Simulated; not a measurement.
CdSiP2:
Space group I-42d (No. 122); a = b = 5.586 Å, c = 10.460 Å, α = β = γ = 90.00°

```
atom  site  symmetry       x       y       z
----  ----  --------  ------  ------  ------
Cd      4a      -4..  0.0000  0.0000  0.0000
Si      4b      -4..  0.0000  0.0000  0.5000
P       8d       .2.  0.2500  0.2091  0.3750
```
(The calculation used a cell of 8 atoms; values per cell refer to that cell.)

Relaxed at zero pressure with DFT-LDA with PAW potentials.

Problem. The volume is lowered by 3 % and shape and atoms relax at that volume. What pressure results, and how do the axes share the change?

Solution. 2.9 GPa; a -0.9 %, b -0.9 %, c -1.2 %; the energy rises by 5 meV/atom.

Problem. The gap sampled on the k-mesh is 1.20 eV before. And after?

Solution. 1.13 eV.

Problem. Give the new structure.

Solution. 
Space group I-42d (No. 122); a = b = 5.5341 Å, c = 10.3388 Å, α = β = γ = 90.00°

```
atom  site  symmetry       x       y       z
----  ----  --------  ------  ------  ------
Cd      4a      -4..  0.0000  0.0000  0.0000
Si      4b      -4..  0.0000  0.0000  0.5000
P       8d       .2.  0.2500  0.2095  0.3750
```

The phase is kept; no other phase was compared at this pressure.

Symmetry was held in the LDA relaxation. Spin–orbit coupling is left out wherever it is not named.

Potentials: the later of the program's two PAW sets.
